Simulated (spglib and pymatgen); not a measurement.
```yaml
crystal:
  lattice:
    - [3.25343, 0.00000, 0.00000]
    - [-1.62671, 2.81755, 0.00000]
    - [0.00000, 0.00000, 36.93006]
  atoms:
    - { symbol: W, position: [0.00000, 0.00000, 0.09390] }
    - { symbol: W, position: [0.00000, 0.00000, 0.46960] }
    - { symbol: W, position: [0.33333, 0.66667, 0.28180] }
    - { symbol: W, position: [0.33333, 0.66667, 0.65760] }
    - { symbol: Se, position: [0.00000, 0.00000, 0.70380] }
    - { symbol: Se, position: [0.33333, 0.66667, 0.42340] }
    - { symbol: Se, position: [0.33333, 0.66667, 0.51590] }
    - { symbol: Se, position: [0.00000, 0.00000, 0.61130] }
    - { symbol: S, position: [0.00000, 0.00000, 0.32380] }
    - { symbol: S, position: [0.33333, 0.66667, 0.05190] }
    - { symbol: S, position: [0.33333, 0.66667, 0.13590] }
    - { symbol: S, position: [0.00000, 0.00000, 0.23980] }
```

Task: Find the space group, the conventional cell and the occupied Wyckoff positions.

Result: Trigonal, point group 3m, Pearson symbol hP12; the primitive cell holds 12 atoms. Sites, in one of the equivalent choices of origin:

Space group P3m1 (No. 156); a = 3.2534 Å, b = 3.2534 Å, c = 36.9301 Å, α = 90.00°, β = 90.00°, γ = 120.00°

```tsv
atom	site	symmetry	x	y	z
W	1a	3m.	0.0000	0.0000	0.0939
W	1a	3m.	0.0000	0.0000	0.4696
W	1b	3m.	0.3333	0.6667	0.2818
W	1b	3m.	0.3333	0.6667	0.6576
Se	1a	3m.	0.0000	0.0000	0.7038
Se	1b	3m.	0.3333	0.6667	0.4234
Se	1b	3m.	0.3333	0.6667	0.5159
Se	1a	3m.	0.0000	0.0000	0.6113
S	1a	3m.	0.0000	0.0000	0.3238
S	1b	3m.	0.3333	0.6667	0.0519
S	1b	3m.	0.3333	0.6667	0.1359
S	1a	3m.	0.0000	0.0000	0.2398
```

Coordinates from mp-1028488 of the Materials Project (computed, not measured). Analysis: spglib and pymatgen, 0.01 Å.
